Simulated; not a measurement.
InSb:
```yaml
crystal:
  lattice:
    - [4.67953, 0.00000, 0.00000]
    - [-2.33977, 4.05259, 0.00000]
    - [0.00000, 0.00000, 7.70027]
  atoms:
    - { symbol: In, position: [0.33333, 0.66667, 0.98789] }
    - { symbol: In, position: [0.66667, 0.33333, 0.48789] }
    - { symbol: Sb, position: [0.33333, 0.66667, 0.36211] }
    - { symbol: Sb, position: [0.66667, 0.33333, 0.86211] }
```

Relaxed with PBE. Special points in fractions of this cell's reciprocal vectors: Γ (0.000, 0.000, 0.000); M (0.500, 0.000, 0.000); K (0.333, 0.333, 0.000); A (0.000, 0.000, 0.500); L (0.500, 0.000, 0.500); H (0.333, 0.333, 0.500).

Q: List the band energies nearest the Fermi level at these points for the unnamed program at the PBE level (PAW).

A: In eV from the Fermi level; about four levels below and three above (degenerate sets whole), none deeper than 8.9 eV; points with the same levels are listed once.

```csv
k,below,above
Γ,-0.60 -0.11 0.00 0.00,0.22 2.82 2.82
M,-3.05 -2.07 -1.75 -0.96,1.16 1.50 3.24
K,-3.30 -2.27 -2.27 -2.07,2.18 3.30 3.30
A,-0.55 -0.55 -0.55 -0.55,0.74 0.74 3.48 3.48 3.48 3.48
L,-1.71 -1.71 -1.60 -1.60,0.94 0.94 2.52 2.52
H,-2.79 -2.79 -1.36 -1.36,1.49 1.49 4.01 4.01
```

Space group P6_3mc (wurtzite). The workflow started from a Materials Project entry (that database holds measured and hypothetical structures alike); the Crystallography Open Database copy checked does not list it. It is not the phase usual at ambient conditions (space group No. 216). The PBE relaxation kept the symmetry of its start; whether a distortion lowers the energy is not shown. The Fermi level of a semimetal is unsure by some 0.05 eV on such meshes. Scalar-relativistic: spin–orbit coupling is off unless named, which matters more the heavier the elements.

Potentials: the later of the program's two PAW sets.
